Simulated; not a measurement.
ZnCrF6:
```yaml
crystal:
  lattice:
    - [2.49094, 1.43815, 4.44266]
    - [-2.49094, 1.43815, 4.44266]
    - [0.00000, -2.87629, 4.44266]
  atoms:
    - { symbol: Zn, position: [0.00000, 0.00000, 0.00000] }
    - { symbol: Cr, position: [0.50000, 0.50000, 0.50000] }
    - { symbol: F, position: [0.73382, 0.13888, 0.38885] }
    - { symbol: F, position: [0.26618, 0.86112, 0.61115] }
    - { symbol: F, position: [0.13888, 0.38885, 0.73382] }
    - { symbol: F, position: [0.86112, 0.61115, 0.26618] }
    - { symbol: F, position: [0.38885, 0.73382, 0.13888] }
    - { symbol: F, position: [0.61115, 0.26618, 0.86112] }
```

Relaxed with r²SCAN. Independent-particle spectrum: no excitons, no local fields, no scissors shift; 0.1 eV broadening; ε₁ of the summed bands alone.

Task: Tabulate the dielectric function from r²SCAN (plane waves, PAW).

Result: 

```csv
E (eV),ε₁ xx,ε₂ xx,ε₁ zz,ε₂ zz
0.0,3.06,0.00,3.20,0.00
0.3,3.08,0.00,3.24,0.00
0.6,3.21,0.01,3.48,0.01
0.9,3.01,0.62,2.74,1.10
1.2,2.79,0.02,2.77,0.02
1.5,3.01,0.00,3.04,0.00
1.8,3.15,0.00,3.23,0.00
2.1,3.35,0.03,3.70,0.25
2.4,3.47,0.10,3.18,0.36
2.7,3.93,0.02,3.64,0.02
3.0,4.57,1.64,3.89,1.39
3.3,2.94,1.97,2.90,0.95
3.6,2.27,1.28,3.61,0.71
3.9,2.57,0.64,3.32,2.00
4.2,3.45,0.23,3.05,0.82
4.5,4.05,1.34,3.48,1.07
4.8,4.07,2.29,4.49,1.09
5.1,2.24,2.68,3.40,3.46
5.4,2.35,1.25,2.27,2.26
5.7,3.38,1.70,3.33,1.63
6.0,3.24,3.27,3.82,4.24
6.3,1.17,3.17,0.55,4.08
6.6,1.31,2.13,0.33,1.94
6.9,1.13,1.82,1.10,1.43
7.2,1.45,1.72,1.50,2.11
7.5,1.26,1.55,0.83,1.71
7.8,1.15,1.51,0.86,1.29
8.1,1.36,1.23,1.14,1.24
8.4,1.61,1.54,1.31,1.33
8.7,1.34,1.56,1.47,1.50
9.0,1.14,1.77,0.98,1.87
9.3,0.85,1.44,0.46,1.35
9.6,0.61,1.36,0.71,1.13
9.9,0.63,1.12,0.69,1.11
10.2,0.54,0.78,0.47,0.80
10.5,0.75,0.61,0.67,0.54
10.8,0.88,0.52,0.84,0.47
11.1,0.99,0.43,0.91,0.39
11.4,1.19,0.32,1.09,0.26
11.7,1.41,0.34,1.36,0.23
12.0,1.60,0.49,1.52,0.41
```

With all bands, ε∞ without local fields is 3.29 (xx = yy), 3.43 (zz).

Space group R-3. The workflow started from a Materials Project entry (that database holds measured and hypothetical structures alike); the Crystallography Open Database copy checked does not list it. Whether it is the stable phase at ambient conditions was not checked. Symmetry was held in the r²SCAN relaxation; its stability against distortions is not shown here. The run started spin-polarised. The final state is ferromagnetic, the only order run, not a proven ground state. The cell computed holds one magnetic atom, so no antiferromagnetic order was within reach. Other orbital occupations within this spin state were not tried. No Hubbard U is applied.

Potentials: the later of the program's two PAW sets.
